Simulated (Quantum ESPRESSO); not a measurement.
```yaml
crystal:
  lattice:
    - [-2.76117, 2.76117, 3.92263]
    - [2.76117, -2.76117, 3.92263]
    - [2.76117, 2.76117, -3.92263]
  atoms:
    - { symbol: Sr, position: [0.75000, 0.25000, 0.50000] }
    - { symbol: Sr, position: [0.25000, 0.75000, 0.50000] }
    - { symbol: Ti, position: [0.00000, 0.00000, 0.00000] }
    - { symbol: Ti, position: [0.50000, 0.50000, 0.00000] }
    - { symbol: O, position: [0.77096, 0.27096, 0.04192] }
    - { symbol: O, position: [0.22904, 0.72904, 0.95808] }
    - { symbol: O, position: [0.27096, 0.22904, 0.50000] }
    - { symbol: O, position: [0.72904, 0.77096, 0.50000] }
    - { symbol: O, position: [0.75000, 0.75000, 0.00000] }
    - { symbol: O, position: [0.25000, 0.25000, 0.00000] }
```
Geometry: a computed entry of the Materials Project; it was not checked against measured cells. It is SrTiO3 in I4/mcm; whether this form has been observed was not checked. Stability against distortions was not tested. The run has no spin polarisation.

A lattice sum over point charges, one formal value an element (Sr +2, Ti +4, O -2), with no Sternheimer factor, costs far less than a self-consistent run. Taken along the main axis of each site's self-consistent tensor, it gives:

| site | V along that axis, point charges (a.u.) |
|---|---|
| Sr (atoms 1, 2) | -0.003 |
| O1 (atoms 5, 6, 7, 8) | 0.208 |
| O2 (atoms 9, 10) | 0.210 |

**Question.** How do the values of a PBE PAW density (pw.x of a modified build of Quantum ESPRESSO, JTH datasets) with the all-electron reconstruction of Petrilli and co-workers compare?

**Answer.** 
```
site  Vzz, PAW (a.u.)  PAW over point charges
----  ---------------  ----------------------
Sr             -0.126                       –
O1              0.135                     0.6
O2              0.132                     0.6
```
  Cores are frozen. Against all-electron runs on small test molecules, this scheme's |Vzz| missed by −2 to +6 % on O. Sr had no test against all-electron runs.
